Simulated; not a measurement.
A run. Input:

Input:
```yaml
crystal:
  lattice:
    - [5.0522928949, 0.0, 0.0]
    - [-2.5261464474, 4.3754139943, 0.0]
    - [0.0, 0.0, 8.2392085455]
  atoms:
    - { symbol: Ti, position: [0.6666666667, 0.3333333333, 0.75] }
    - { symbol: Ti, position: [0.3333333333, 0.6666666667, 0.25] }
    - { symbol: Ti, position: [0.0, 0.0, 0.5] }
    - { symbol: Ti, position: [0.0, 0.0, 0.0] }
    - { symbol: Ni, position: [0.5, 0.5, 0.0] }
    - { symbol: Ni, position: [0.0, 0.5, 0.5] }
    - { symbol: Ni, position: [0.5, 0.0, 0.0] }
    - { symbol: Ni, position: [0.5, 0.5, 0.5] }
    - { symbol: Ni, position: [0.0, 0.5, 0.0] }
    - { symbol: Ni, position: [0.5, 0.0, 0.5] }
    - { symbol: Ni, position: [0.8278035377, 0.6556070755, 0.25] }
    - { symbol: Ni, position: [0.1721964623, 0.3443929245, 0.75] }
    - { symbol: Ni, position: [0.1721964623, 0.8278035377, 0.75] }
    - { symbol: Ni, position: [0.8278035377, 0.1721964623, 0.25] }
    - { symbol: Ni, position: [0.3443929245, 0.1721964623, 0.25] }
    - { symbol: Ni, position: [0.6556070755, 0.8278035377, 0.75] }
kpoints:
  mp_grid: { grid: [16, 16, 9] }
hamiltonian:
  xc: r2scan
  pseudopotentials: { kind: paw }
scf:
  occupations: { method: fermi_dirac, width: 0.1 }
elastic: { mode: relaxed_ion, stencil: two_point, amplitude: 0.005, f_tol: 0.0005 }
```

Output (shortened):

```
Pseudopotential: Ti, paw, valence charge 12
Pseudopotential: Ni, paw, valence charge 18
Functional definition: r2SCAN
Crystal: 16 atoms, lattice volume = 182.135 Å³
Basis set: ecut = 500 eV, 4621 PW (Γ), exchange–correlation on 160×160×256 points (64 copies of the dense FFT grid, shifted against one another)
Bands: 159, of which v1, the nominal top of the filled ones, is band 132 counted from 1 (131 counted from 0)
Symmetry: 24 space group operations
Space group: P63/mmc (ITA 194), of the structure as read, at distance tolerance 5.7e-5 Å
k-points: 150 of 2304
SCF 1 converged in 19 iterations: F = -80168.520101 eV  dr2 = 2.11e-14
relax step   1: F+E_penalty+E_count = -80168.52010130 eV  Δ(F+E_penalty+E_count) = +0.000e0 eV  max|allowed force component| = 4.489e-3 eV/Å  Δτ_max = 0.0000 Å  (19 SCF iters, accepted)
Crystal: 16 atoms, lattice volume = 182.135 Å³
SCF 2 converged in 18 iterations: F = -80168.520104 eV  dr2 = 1.32e-14
relax step   2: F+E_penalty+E_count = -80168.52010359 eV  Δ(F+E_penalty+E_count) = -2.293e-6 eV  max|allowed force component| = 2.652e-3 eV/Å  Δτ_max = 0.0001 Å  (18 SCF iters, accepted)
Crystal: 16 atoms, lattice volume = 182.135 Å³
SCF 3 converged in 14 iterations: F = -80168.520105 eV  dr2 = 6.70e-14
relax step   3: F+E_penalty+E_count = -80168.52010482 eV  Δ(F+E_penalty+E_count) = -1.229e-6 eV  max|allowed force component| = 4.030e-7 eV/Å  Δτ_max = 0.0002 Å  (14 SCF iters, accepted)
Crystal: 16 atoms, lattice volume = 182.135 Å³
SCF 4 converged in 10 iterations: F = -80168.520105 eV  dr2 = 2.26e-15
Crystal: 16 atoms, lattice volume = 182.135 Å³
SCF 5 converged in 2 iterations: F = -80168.520105 eV  dr2 = 1.42e-14
the run's memory leaves no room for the unstrained crystal's orbitals beside the elastic batch's strained cells …
Crystal: 16 atoms, lattice volume = 181.224 Å³
Basis set: ecut = 500 eV, 4589 PW (Γ), exchange–correlation on 160×160×256 points (64 copies of the dense FFT grid, shifted against one another)
Symmetry: 8 space group operations
k-points: 365 of 2304
SCF 6 converged in 28 iterations: F = -80168.514636 eV  dr2 = 9.89e-14
relax step   1: F+E_penalty+E_count = -80168.51463565 eV  Δ(F+E_penalty+E_count) = +0.000e0 eV  max|allowed force component| = 1.372e-2 eV/Å  Δτ_max = 0.0000 Å  (28 SCF iters, accepted)
Crystal: 16 atoms, lattice volume = 181.224 Å³
SCF 7 converged in 20 iterations: F = -80168.514755 eV  dr2 = 6.58e-14
relax step   2: F+E_penalty+E_count = -80168.51475495 eV  Δ(F+E_penalty+E_count) = -1.193e-4 eV  max|allowed force component| = 6.763e-3 eV/Å  Δτ_max = 0.0019 Å  (20 SCF iters, accepted)
Crystal: 16 atoms, lattice volume = 181.224 Å³
SCF 8 converged in 17 iterations: F = -80168.514773 eV  dr2 = 9.62e-14
relax step   3: F+E_penalty+E_count = -80168.51477261 eV  Δ(F+E_penalty+E_count) = -1.766e-5 eV  max|allowed force component| = 1.793e-3 eV/Å  Δτ_max = 0.0013 Å  (17 SCF iters, accepted)
Crystal: 16 atoms, lattice volume = 181.224 Å³
SCF 9 converged in 16 iterations: F = -80168.514773 eV  dr2 = 6.98e-14
relax step   4: F+E_penalty+E_count = -80168.51477306 eV  Δ(F+E_penalty+E_count) = -4.481e-7 eV  max|allowed force component| = 1.139e-4 eV/Å  Δτ_max = 0.0002 Å  (16 SCF iters, accepted)
Crystal: 16 atoms, lattice volume = 181.224 Å³
SCF 10 converged in 3 iterations: F = -80168.514773 eV  dr2 = 3.00e-15
Crystal: 16 atoms, lattice volume = 183.046 Å³
Basis set: ecut = 500 eV, 4649 PW (Γ), exchange–correlation on 160×160×256 points (64 copies of the dense FFT grid, shifted against one another)
SCF 11 converged in 27 iterations: F = -80168.514864 eV  dr2 = 4.89e-14
relax step   1: F+E_penalty+E_count = -80168.51486351 eV  Δ(F+E_penalty+E_count) = +0.000e0 eV  max|allowed force component| = 1.294e-2 eV/Å  Δτ_max = 0.0000 Å  (27 SCF iters, accepted)
Crystal: 16 atoms, lattice volume = 183.046 Å³
SCF 12 converged in 22 iterations: F = -80168.514998 eV  dr2 = 4.09e-14
relax step   2: F+E_penalty+E_count = -80168.51499766 eV  Δ(F+E_penalty+E_count) = -1.342e-4 eV  max|allowed force component| = 1.172e-3 eV/Å  Δτ_max = 0.0033 Å  (22 SCF iters, accepted)
Crystal: 16 atoms, lattice volume = 183.046 Å³
SCF 13 converged in 16 iterations: F = -80168.514998 eV  dr2 = 6.63e-14
relax step   3: F+E_penalty+E_count = -80168.51499788 eV  Δ(F+E_penalty+E_count) = -2.189e-7 eV  max|allowed force component| = 9.501e-5 eV/Å  Δτ_max = 0.0001 Å  (16 SCF iters, accepted)
Crystal: 16 atoms, lattice volume = 183.046 Å³
SCF 14 converged in 3 iterations: F = -80168.514998 eV  dr2 = 1.13e-14
Crystal: 16 atoms, lattice volume = 181.224 Å³
Basis set: ecut = 500 eV, 4619 PW (Γ), exchange–correlation on 160×160×256 points (64 copies of the dense FFT grid, shifted against one another)
SCF 15 converged in 20 iterations: F = -80168.513644 eV  dr2 = 1.73e-14
relax step   1: F+E_penalty+E_count = -80168.51364391 eV  Δ(F+E_penalty+E_count) = +0.000e0 eV  max|allowed force component| = 5.006e-3 eV/Å  Δτ_max = 0.0000 Å  (20 SCF iters, accepted)
Crystal: 16 atoms, lattice volume = 181.224 Å³
SCF 16 converged in 15 iterations: F = -80168.513648 eV  dr2 = 1.24e-14
relax step   2: F+E_penalty+E_count = -80168.51364827 eV  Δ(F+E_penalty+E_count) = -4.354e-6 eV  max|allowed force component| = 3.036e-5 eV/Å  Δτ_max = 0.0003 Å  (15 SCF iters, accepted)
Crystal: 16 atoms, lattice volume = 181.224 Å³
SCF 17 converged in 2 iterations: F = -80168.513648 eV  dr2 = 3.89e-14
Crystal: 16 atoms, lattice volume = 183.046 Å³
Basis set: ecut = 500 eV, 4633 PW (Γ), exchange–correlation on 160×160×256 points (64 copies of the dense FFT grid, shifted against one another)
SCF 18 converged in 22 iterations: F = -80168.515260 eV  dr2 = 7.07e-15
relax step   1: F+E_penalty+E_count = -80168.51525996 eV  Δ(F+E_penalty+E_count) = +0.000e0 eV  max|allowed force component| = 5.146e-3 eV/Å  Δτ_max = 0.0000 Å  (22 SCF iters, accepted)
Crystal: 16 atoms, lattice volume = 183.046 Å³
SCF 19 converged in 15 iterations: F = -80168.515265 eV  dr2 = 4.66e-14
relax step   2: F+E_penalty+E_count = -80168.51526462 eV  Δ(F+E_penalty+E_count) = -4.658e-6 eV  max|allowed force component| = 6.375e-5 eV/Å  Δτ_max = 0.0003 Å  (15 SCF iters, accepted)
Crystal: 16 atoms, lattice volume = 183.046 Å³
SCF 20 converged in 3 iterations: F = -80168.515265 eV  dr2 = 3.80e-15
Crystal: 16 atoms, lattice volume = 182.134 Å³
Symmetry: 4 space group operations
k-points: 617 of 2304
SCF 21 converged in 26 iterations: F = -80168.518803 eV  dr2 = 5.32e-14
relax step   1: F+E_penalty+E_count = -80168.51880333 eV  Δ(F+E_penalty+E_count) = +0.000e0 eV  max|allowed force component| = 3.805e-3 eV/Å  Δτ_max = 0.0000 Å  (26 SCF iters, accepted)
Crystal: 16 atoms, lattice volume = 182.134 Å³
SCF 22 converged in 17 iterations: F = -80168.518805 eV  dr2 = 8.14e-14
relax step   2: F+E_penalty+E_count = -80168.51880530 eV  Δ(F+E_penalty+E_count) = -1.968e-6 eV  max|allowed force component| = 1.194e-3 eV/Å  Δτ_max = 0.0003 Å  (17 SCF iters, accepted)
Crystal: 16 atoms, lattice volume = 182.134 Å³
SCF 23 converged in 16 iterations: F = -80168.518806 eV  dr2 = 3.03e-14
relax step   3: F+E_penalty+E_count = -80168.51880552 eV  Δ(F+E_penalty+E_count) = -2.194e-7 eV  max|allowed force component| = 2.318e-5 eV/Å  Δτ_max = 0.0001 Å  (16 SCF iters, accepted)
Crystal: 16 atoms, lattice volume = 182.134 Å³
SCF 24 converged in 3 iterations: F = -80168.518806 eV  dr2 = 7.20e-15
Crystal: 16 atoms, lattice volume = 182.134 Å³
SCF 25 converged in 26 iterations: F = -80168.518803 eV  dr2 = 5.41e-14
relax step   1: F+E_penalty+E_count = -80168.51880333 eV  Δ(F+E_penalty+E_count) = +0.000e0 eV  max|allowed force component| = 3.805e-3 eV/Å  Δτ_max = 0.0000 Å  (26 SCF iters, accepted)
Crystal: 16 atoms, lattice volume = 182.134 Å³
SCF 26 converged in 17 iterations: F = -80168.518806 eV  dr2 = 8.74e-14
relax step   2: F+E_penalty+E_count = -80168.51880551 eV  Δ(F+E_penalty+E_count) = -2.175e-6 eV  max|allowed force component| = 1.902e-4 eV/Å  Δτ_max = 0.0004 Å  (17 SCF iters, accepted)
Crystal: 16 atoms, lattice volume = 182.134 Å³
SCF 27 converged in 3 iterations: F = -80168.518806 eV  dr2 = 3.80e-14
SCF converged after 2 iterations
Stability not checked: this state was not tested for a lower state beside it, because too few of the mixer's solves of this state at the end of the SCF gave a …
Free energy (F): -80168.520105 eV
Harris-Foulkes:  -80168.520105 eV  (|F-HF|=4.37e-11)
Internal energy: -80168.413435 eV  (E = F + TS)
E sigma→0 (E₀):  -80168.466770 eV
Entropy (-TS):   -0.106670 eV (-6.667 meV/atom)
Fermi energy:    18.411566 eV
--- Per-component energies (eV) ---
  E_band       = -4143.204551
  E_kinetic    = 4506.465624
  E_local      = -45703.577772  (includes V_loc(G=0)·N_el)
  E_nonlocal   = 7695.288834
  E_hartree    = 19308.271426
  E_xc         = -1329.713967
  E_vxc        = -1956.008298  (∫ρ·V_xc dr)
  E_paw        = -23954.307324  (= ΣΔE_a)
  E_vpaw       = -7445.363381  (= ΣTr[D̂ρ^β])
  E_aug_tail   = 0.003056  (compensation charges beyond the density's cutoff)
  E_vtau       = 143.444557  (kinetic-family band-sum trace: ∫τ·v_τ [+ j·A + Jᵃ·Aᵃ] dr)
  E_ewald      = -40686.228660
  E_core_change = -4.614652  (= ΣΔE_core)
  E_smearing   = -0.106670  (= −TS)
  E_closure    = 0.000000  (closes the sum)
  Σ components = -80168.520105   (vs F -80168.520105, Δ=0.00e0)
--- Forces (eV/Å), atoms counted from 1 ---
  atom   1  Ti     0.00000000     0.00000000     0.00000000
  atom   2  Ti     0.00000000     0.00000000     0.00000000
  atom   3  Ti     0.00000000     0.00000000     0.00000000
  atom   4  Ti     0.00000000     0.00000000     0.00000000
  atom   5  Ni     0.00000000     0.00000000     0.00000000
  atom   6  Ni     0.00000000     0.00000000     0.00000000
  atom   7  Ni     0.00000000     0.00000000     0.00000000
  atom   8  Ni     0.00000000     0.00000000     0.00000000
  atom   9  Ni     0.00000000     0.00000000     0.00000000
  atom  10  Ni     0.00000000     0.00000000     0.00000000
  atom  11  Ni     0.00000000     0.00000043     0.00000000
  atom  12  Ni     0.00000000    -0.00000043     0.00000000
  atom  13  Ni    -0.00000037     0.00000021     0.00000000
  atom  14  Ni     0.00000037    -0.00000021     0.00000000
  atom  15  Ni    -0.00000037    -0.00000021     0.00000000
  atom  16  Ni     0.00000037     0.00000021     0.00000000
  max |Σ_I F_I| component: 3.24e-17 eV/Å
--- Stress (GPa, compression-positive) ---
        0.004573       0.000000       0.000000
        0.000000       0.004573       0.000000
        0.000000       0.000000       0.131634
  P = ⅓ Tr σ = 0.0469 GPa (0.469 kbar)
--- Band table (eV; the first three rows and the last of 150) ---
  k-point 0: bands = ["-88.6587", "-88.6511", "-88.6442", "-88.6383", "-88.6383", "-88.6366", "-88.6352", "-88.6352", "-88.6298", "-88.6298", "-88.6267", "-88.6267", "-47.6795", "-47.6795", "-47.6666", "-47.6636", "-47.6577", "-47.6577", "-47.6339", …
  k-point 1: bands = ["-88.6585", "-88.6515", "-88.6438", "-88.6383", "-88.6383", "-88.6367", "-88.6354", "-88.6354", "-88.6296", "-88.6296", "-88.6268", "-88.6268", "-47.6790", "-47.6790", "-47.6665", "-47.6636", "-47.6586", "-47.6586", "-47.6333", …
  k-point 2: bands = ["-88.6581", "-88.6526", "-88.6427", "-88.6381", "-88.6381", "-88.6372", "-88.6358", "-88.6358", "-88.6293", "-88.6293", "-88.6270", "-88.6270", "-47.6775", "-47.6775", "-47.6662", "-47.6639", "-47.6611", "-47.6611", "-47.6317", …
  k-point 149: bands = ["-88.6506", "-88.6504", "-88.6413", "-88.6410", "-88.6398", "-88.6398", "-88.6335", "-88.6330", "-88.6324", "-88.6319", "-88.6287", "-88.6284", "-47.6702", "-47.6701", "-47.6546", "-47.6516", "-47.6324", "-47.6314", "-47.6250", …
--- Elastic constants: 3 strain directions × 2 members + reference (group order 24) ---
  dense FFT box of the reference and of every strained cell: 40×40×64
  strains applied: 11, 33, 23; error gains …
  reference relaxed by the batch: 3 steps …
  largest displacement 2.6e-4 Å; the constants are those of the deck's cell at these positions:
  atoms:
    - { symbol: Ti, position: [0.6666666666666667, 0.3333333333333333, 0.7500000000000001] }
    - { symbol: Ti, position: [0.3333333333333334, 0.6666666666666669, 0.25000000000000006] }
    - { symbol: Ti, position: [0.0, 0.0, 0.5000000000000001] }
    - { symbol: Ti, position: [0.0, 0.0, 0.0] }
    - { symbol: Ni, position: [0.5, 0.5, 0.0] }
    - { symbol: Ni, position: [2.7755575615628914e-17, 0.5, 0.5000000000000001] }
    - { symbol: Ni, position: [0.5, 0.0, 0.0] }
    - { symbol: Ni, position: [0.5, 0.5, 0.5000000000000001] }
    - { symbol: Ni, position: [2.7755575615628914e-17, 0.5, 0.0] }
    - { symbol: Ni, position: [0.5, 0.0, 0.5000000000000001] }
    - { symbol: Ni, position: [0.8278334223928456, 0.6556668447856911, 0.25000000000000006] }
    - { symbol: Ni, position: [0.17216657760715445, 0.3443331552143089, 0.7500000000000001] }
    - { symbol: Ni, position: [0.1721665776071545, 0.8278334223928457, 0.7500000000000001] }
    - { symbol: Ni, position: [0.8278334223928456, 0.17216657760715445, 0.25000000000000006] }
    - { symbol: Ni, position: [0.3443331552143089, 0.17216657760715445, 0.25000000000000006] }
    - { symbol: Ni, position: [0.6556668447856913, 0.8278334223928456, 0.7500000000000001] }
  C = ∂σ_k/∂η_j (tension-positive GPa; Voigt order 11 22 33 23 13 12):
       367.138    147.141    123.181      0.000      0.000      0.000
       147.141    367.138    123.181      0.000      0.000      0.000
       123.281    123.281    397.591      0.000      0.000      0.000
         0.000      0.000      0.000     91.547      0.000      0.000
         0.000      0.000      0.000      0.000     91.547      0.000
         0.000      0.000      0.000      0.000      0.000    109.999
  reference stress σ⁰ (GPa):     -0.005     -0.005     -0.132      0.000      0.000      0.000
  moduli (Voigt/Reuss/Hill, GPa): K = 213.23/213.22/213.22   G = 107.84/105.54/106.69   E = 274.31   ν = 0.286
  mechanically stable: yes (min eigenvalue of sym C = 91.55 GPa)
  strain η (Voigt 11):  stress-route row diagonal C_11 = 367.14 GPa, energy-path curvature d²(F+E_count+ΔE)/dδ²/Ω₀ = 367.09 GPa
         δ    σ_11 (GPa)             F (eV)   n_scf  n_hpsi   n_pw
    -5.000e-3      -1.8823      -80168.5147731       3  703108   4626   relax 4 steps, max|allowed force component| 1.14e-4 eV/Å
     5.000e-3       1.7891      -80168.5149979       3  690890   4665   relax 3 steps, max|allowed force component| 9.50e-5 eV/Å
  strain η (Voigt 33):  stress-route row diagonal C_33 = 397.59 GPa, energy-path curvature d²(F+E_count+ΔE)/dδ²/Ω₀ = 397.56 GPa
         δ    σ_33 (GPa)             F (eV)   n_scf  n_hpsi   n_pw
    -5.000e-3      -2.1547      -80168.5136483       2  206903   4626   relax 2 steps, max|allowed force component| 3.04e-5 eV/Å
     5.000e-3       1.8212      -80168.5152646       3  283344   4666   relax 2 steps, max|allowed force component| 6.38e-5 eV/Å
  strain η (Voigt 23):  stress-route row diagonal C_44 = 91.55 GPa, energy-path curvature d²(F+E_count+ΔE)/dδ²/Ω₀ = 91.58 GPa
         δ    σ_23 (GPa)             F (eV)   n_scf  n_hpsi   n_pw
    -5.000e-3      -0.4577      -80168.5188055       3  1177019   4645   relax 3 steps, max|allowed force component| 2.32e-5 eV/Å
     5.000e-3       0.4577      -80168.5188055       3  1165946   4645   relax 2 steps, max|allowed force component| 1.90e-4 eV/Å
```

Cost: very roughly 4 core-hours on shared cores.

Space group P6_3/mmc. The workflow started from a Materials Project entry (that database holds measured and hypothetical structures alike); the Crystallography Open Database files this formula in space group No. 194, but the cells were not matched. Whether it is the stable phase at ambient conditions was not checked. The cell was relaxed with r²SCAN under the symmetry of its start; its stability against distortions is not shown here. The run is not spin-polarised. As this level gives no gap, shear constants depend on the k-mesh and smearing (Fermi–Dirac, 0.1 eV here). Axis ratios of metals converge slowly with the k-mesh, so a and c are less sure than the volume.

Potentials: the later of the program's two PAW sets.

The program is a plane-wave DFT code.
